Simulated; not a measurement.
Here is the system:

EuGe:
```xyz
4
Lattice="2.3087 -5.5815 0.0000 2.3087 5.5815 0.0000 0.0000 0.0000 4.0593" Properties=species:S:1:pos:R:3 pbc="T T T"
Eu     2.3087     4.0220     1.0148
Eu     2.3087    -4.0220     3.0445
Ge     2.3087     0.8088     1.0148
Ge     2.3087    -0.8088     3.0445
```
The run is spin-polarised.

This is the r²SCAN-relaxed structure.

**Question.** All from the unnamed program at the r²SCAN level (PAW), unless another level is named. Estimate the magnetic order.

**Answer.** ferromagnetic.

Space group Cmcm. The first step of the workflow began from a Materials Project structure, measured or hypothetical; the Crystallography Open Database copy checked does not list it. Whether it is the stable phase at ambient conditions was not checked. The cell was relaxed with r²SCAN under the symmetry of its start; its stability against distortions is not shown here. The final state is ferromagnetic, chosen from 2 collinear starts compared on coarse meshes (ties went to the first, and starts can fall back to one state), not a proven ground state. The 4f shell is in the valence, and the state reached may lie above the lowest one. Other orbital occupations within this spin state were not tried. No Hubbard U is applied. Scalar-relativistic: spin–orbit coupling is off unless named, which matters more the heavier the elements.

Potentials: the later of the program's two PAW sets.
